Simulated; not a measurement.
Input and command of a plane-wave DFT calculation:

```yaml
crystal:
  lattice:
    - [3.28596, 0.0, 0.0]
    - [0.0, 3.28596, 0.0]
    - [0.0, 0.0, 3.23592]
  atoms:
    - { symbol: Zr, position: [0.5, 0.5, 0.5] }
    - { symbol: Zn, position: [0.0, 0.0, 0.0] }
basis:
  ecutwfc: 500
kpoints:
  mp_grid: { grid: [14, 14, 14] }
hamiltonian:
  xc: r2scan
scf:
  occupations: { method: gaussian, width: 0.15 }
output:
  forces: true
  stress: true
  eigenvalues: true
```

```bash
dft run input.yaml --threads 1 --pin off --max-ram 2560MiB --backend cpu --events-out ev --progress --plain --runs-dir out
```

Processor: Arm Neoverse V1, 1 thread, on a host shared with other jobs.

**Question.** Estimate time, memory and problem size.

**Answer.** About 19 s on 1 thread of Arm Neoverse V1, with other jobs on the host, peak memory 0.51 GiB. It solves 16 bands at 288 k points (the mesh reduced by symmetry) with about 895 plane waves, in 7 SCF iterations.
